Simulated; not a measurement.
W2CCl2:
```xyz
5
Lattice="3.1193 0.0000 0.0000 -1.5596 2.7014 0.0000 0.0000 0.0000 39.0000" Properties=species:S:1:pos:R:3 pbc="T T F"
Cl     0.0000     0.0000    16.4382
W      1.5596     0.9005    18.3386
C      0.0000     0.0000    19.5000
W      0.0000     1.8009    20.6614
Cl     0.0000     0.0000    22.5618
```
The layer is periodic in x and y and isolated along z.

Relaxed with PBE.

Q: All from the unnamed program at the PBE level (PAW), unless another level is named. Give the dynamical stability at Γ.

A: no clearly imaginary mode.

Q: Predict the highest zone-centre frequency.

A: 598 cm⁻¹.

Space group P-3m1 (M2XT2 MXene (hcp sites)-type). The layer was typed in or built on a layer type; whether it exists free-standing was not checked. The cell was relaxed with PBE under the symmetry of its start. No spin polarisation was allowed. As this level gives no gap, phonon frequencies hold no LO–TO term and depend on the k-mesh and smearing (Fermi–Dirac, 0.1 eV here). Scalar-relativistic: spin–orbit coupling is off unless named, which matters more the heavier the elements.

Potentials: the later of the program's two PAW sets.
